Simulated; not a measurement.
Starting cell, VN (rock salt):

```xyz
2
Lattice="0.0000 2.0585 2.0585 2.0585 0.0000 2.0585 2.0585 2.0585 0.0000" Properties=species:S:1:pos:R:3 pbc="T T T"
N      0.0000     0.0000     0.0000
V      2.0585     2.0585     2.0585
```

In this cell atom 1 (N, nearest neighbour V at 2.058 Å; its periodic images, 2.9 Å or more away, move with it) is moved by s towards the nearest neighbour, unit vector (-1.000, 0.000, 0.000); all other atoms and the cell stay fixed.

Method: PBE (plane waves to 420 eV, PAW, scalar-relativistic). k mesh 16×16×16 (Γ-centred), Fermi-Dirac smearing 0.05 eV. The energy includes the smearing's −TS. Left out: 2 of 11 points, with atoms too close for the PAW data. With partly filled bands, energies and forces of such displacements shift with the k mesh and the smearing. The PAW data are the program's earlier set. VN is run without spin polarisation. VN was relaxed with its symmetry unable to fall. The zero of ΔE is the undisplaced structure. The last digit holds for this mesh only.

```tsv
s (Å)	ΔE (meV/cell)
-0.328	444.1
-0.246	213.6
-0.164	withheld
-0.082	17.9
0.000	0.0
0.082	17.9
0.164	withheld
0.246	213.6
0.328	444.1
```

Question: Fit an even polynomial form (powers 2, 4, 6) to the given rows and predict ΔE at s = 0.164.

Answer: Least squares on the 7 given rows: ΔE = (2540)·s² + (18410)·s⁴ + (-33870)·s⁶, in meV/cell with s in Å; root-mean-square residual 0.04 meV/cell. At 0.164 the fit gives 81.0 meV/cell; the calculation gives 82.1 meV/cell, so the interpolation is off by -1.1 (-1.3 %). The quadratic term alone would give 68.3 meV/cell.

(For displaced atoms, the force is minus the slope of the energy, and its curvature is a force constant, which sets phonon frequencies.)
